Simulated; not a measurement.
Here is the system:

BN (wurtzite, P6_3mc), a = b = 2.544 Å, c = 4.208 Å, α = β = 90.00°, γ = 120.00°.

This is the r²SCAN-relaxed structure.

Question: All from the unnamed program at the r²SCAN level (PAW), unless another level is named. Give the Bader charges.

Answer: B +2.26, N -2.26 e.

The cell was relaxed with r²SCAN under the symmetry of its start.

Potentials: the later of the program's two PAW sets.
